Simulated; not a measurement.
## Calculated with an electronic-structure code: RbGdS$_{2}$, settings compared

input.yaml:

```yaml
crystal:
  lattice:
    - [4.083295, 0.00749, 0.005537]
    - [-2.035161, 3.540377, 0.017737]
    - [-2.029182, 1.221693, 7.636466]
  atoms:
    - { symbol: Rb, position: [0.001686, 0.014392, 0.988668] }
    - { symbol: Gd, position: [0.48877, 0.491633, 0.498472], spin: 6.9 }
    - { symbol: S, position: [0.239974, 0.762232, 0.697763] }
    - { symbol: S, position: [0.766558, 0.222457, 0.301232] }
kpoints:
  mp_grid: { grid: [5, 5, 3], shift: [0.0, 0.0, 0.5] }
magnetization:
  spin_polarized: true
scf:
  occupations: { method: gaussian, width: 0.0637 }
hamiltonian:
  pseudopotentials: { kind: paw }
  xc: pbe
basis:
  ecutwfc: 420
output:
  forces: true
  stress: true
  eigenvalues: true
  write_density: true
  write_potential: true
  elf: true
  volumetric_format: npy
```

The command:

```bash
dft run input.yaml --threads 1 --pin off --max-ram 2560MiB --backend cpu --events-out ev --progress --plain --runs-dir out
```

Origin of the cell: a strained cell with displaced atoms, so it need not be a known compound.

Output of this run (shortened):

```
SCF iter   1: F=—  HF=-14411.028288 eV  Δρ=2.01e-2  dr2=8.19e-1  dr2_m=1.68e-1  M=7.000 μB ∫|m|=7.000 μB
SCF iter   2: F=—  HF=-14410.901533 eV  Δρ=1.41e-2  dr2=3.58e-1  dr2_m=1.05e-1  M=7.000 μB ∫|m|=7.000 μB
SCF iter   3: F=—  HF=-14411.062950 eV  Δρ=5.48e-3  dr2=4.32e-2  dr2_m=2.06e-2  M=7.000 μB ∫|m|=7.004 μB  defer=38
SCF iter   4: F=—  HF=-14411.116545 eV  Δρ=2.12e-3  dr2=1.53e-2  dr2_m=3.35e-4  M=7.000 μB ∫|m|=7.029 μB  defer=54
SCF iter   5: F=—  HF=-14411.121033 eV  Δρ=7.09e-4  dr2=1.09e-3  dr2_m=1.14e-4  M=7.000 μB ∫|m|=7.038 μB  defer=66
SCF iter   6: F=—  HF=-14411.122066 eV  Δρ=1.12e-4  dr2=5.20e-5  dr2_m=2.23e-6  M=7.000 μB ∫|m|=7.043 μB  defer=70
SCF iter   7: F=—  HF=-14411.122153 eV  Δρ=4.51e-5  dr2=9.47e-6  dr2_m=2.83e-7  M=7.000 μB ∫|m|=7.043 μB  defer=78
SCF iter   8: F=—  HF=-14411.122160 eV  Δρ=1.20e-5  dr2=1.24e-6  dr2_m=1.60e-8  M=7.000 μB ∫|m|=7.043 μB  defer=79
SCF iter   9: F=—  HF=-14411.122162 eV  Δρ=4.48e-6  dr2=1.44e-7  dr2_m=1.10e-10  M=7.000 μB ∫|m|=7.044 μB  defer=80
SCF iter  10: F=-14411.122163 eV  HF=-14411.122163 eV  Δρ=1.56e-6  dr2=1.13e-8  dr2_m=2.56e-10  M=7.000 μB ∫|m|=7.044 μB
SCF 1 converged in 10 iterations: F = -14411.122163 eV  dr2 = 1.13e-8
SCF converged after 10 iterations
Magnetization: 7.0000 μB (23.0000 up, 16.0000 down)
Absolute magnetization: 7.0435 μB (∫|ρ↑−ρ↓|, with the PAW one-centre terms)
Spin contamination: 0.0100 ħ² per cell (⟨S²⟩ above its minimum at these occupations)
Per-site moments (μB) at R_I (Å): [(0.000386, 1.313194), (6.895379, 1.140961), (-0.006047, 1.140961), (-0.006131, 1.147423)]
Free energy (F): -14411.122163 eV
Harris-Foulkes:  -14411.122163 eV  (|F-HF|=5.51e-10)
Internal energy: -14411.122163 eV  (E = F + TS)
E sigma→0 (E₀):  -14411.122163 eV
Fermi energy:    7.462788 eV
--- Per-component energies (eV) ---
  E_band       = -145.052547
  E_kinetic    = 811.064392
  E_local      = -3632.118254  (includes V_loc(G=0)·N_el)
  E_nonlocal   = 519.480284
  E_hartree    = 1437.884420
  E_xc         = -560.780265
  E_vxc        = -568.179570  (∫ρ·V_xc dr)
  E_paw        = -10268.387929  (= ΣΔE_a)
  E_vpaw       = -151.063864  (= ΣTr[D̂ρ^β])
  E_aug_tail   = 0.000003  (compensation charges beyond the density's cutoff)
  E_ewald      = -2718.264813
  E_smearing   = -0.000000  (= −TS)
  Σ components = -14411.122163   (vs F -14411.122163, Δ=0.00e0)
--- Forces (eV/Å), atoms counted from 1 ---
  atom   1  Rb     0.029485    -0.099827     0.262225
  atom   2  Gd     0.186531     0.012221    -0.140584
  atom   3  S     -0.167220    -0.023430    -0.265360
  atom   4  S     -0.048797     0.111035     0.143715
  max |Σ_I F_I| component: 4.43e-6 eV/Å
--- Stress (GPa, compression-positive) ---
        0.986310      -0.151536      -0.259684
       -0.151536       1.267093      -0.578722
       -0.259684      -0.578721       0.743889
  P = ⅓ Tr σ = 0.9991 GPa (9.991 kbar)
```

The same input was run again with these changes:

1. `hamiltonian.xc` pbe → pbesol
2. `basis.ecutwfc` 420 → "700 eV"; `hamiltonian.xc` pbe → rpbe
3. `scf.lower_state_search` default → light; `hamiltonian.pseudopotentials` { kind: paw } → { kind: nc }
4. `scf.mixing.algorithm` default → anderson; `scf.mixing.beta` default → 0.3; `kpoints.mp_grid.grid` [5, 5, 3] → [3, 3, 2]; `crystal.symmetry` default → { detect: false }

| run | end | SCF iterations | P (GPa) | max force component (eV/Å) | moment (μB) | ΔE(σ→0) (meV/atom) |
| --- | --- | --- | --- | --- | --- | --- |
| base | converged | 10 | 1.00 | 0.265 | 7.00 | 0 |
| 1 | converged | 10 | -1.39 | 0.386 | 7.00 | – |
| 2 | converged | 10 | 2.96 | 0.275 | 7.00 | – |
| 3 | input refused | 0 | – | – | – | – |
| 4 | converged | 13 | 1.15 | 0.270 | 7.00 | 11.45 |

Energies are compared only where functional, datasets, charge and starting cell are the same.

Not properties of the system: run 4 (too coarse or loose: `kpoints.mp_grid.grid` = [3, 3, 2]).

Caveats of the base run: f shells without a U or exact exchange are poorly placed; no spin-orbit coupling, though heavy elements are present; one start, so the magnetic state may not be the lowest.

Run 2: forces of this functional can be a tenth off on datasets made under PBE.

Time of the base run: 37 s on 1 thread of Arm Neoverse V2, with other jobs on the host, peak memory 0.46 GiB, from the program's own first density.
